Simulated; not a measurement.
KNbO3:
Space group Pm-3m (No. 221); a = 3.996 Å, b = 3.996 Å, c = 3.996 Å, α = 90.00°, β = 90.00°, γ = 90.00°

```
atom  site  symmetry       x       y       z
----  ----  --------  ------  ------  ------
K       1a      m-3m  0.0000  0.0000  0.0000
Nb      1b      m-3m  0.5000  0.5000  0.5000
O       3c    4/mm.m  0.0000  0.5000  0.5000
```

This is the r²SCAN-relaxed structure.

Problem. All from plane-wave PAW r²SCAN, unless another level is named. Estimate the electron effective mass, band 3 of 3 at the edge.

Solution. 0.28 along [100], 0.28 along [110], 0.39 along [111] (mₑ).

Problem. Predict the gap with spin–orbit coupling.

Solution. 1.90 eV.

Problem. Predict the formation energy from the elements (no fitted shifts).

Solution. -2.74 eV/atom.

Problem. What about the valence-band maximum?

Solution. at R.

Problem. Next, the weight of the valence-edge state by species (Voronoi cells)?

Solution. O 99 %.

This is a known high-temperature phase of the composition, computed here at zero pressure and temperature. The cell was relaxed with r²SCAN under the symmetry of its start. At this level the phase is dynamically unstable (imaginary phonons). The run is not spin-polarised. The references are the lowest solids computed at this level, not always the standard phases (solids in place of the gases). Scalar-relativistic: spin–orbit coupling is off unless named, which matters more the heavier the elements.

Potentials: the later of the program's two PAW sets.
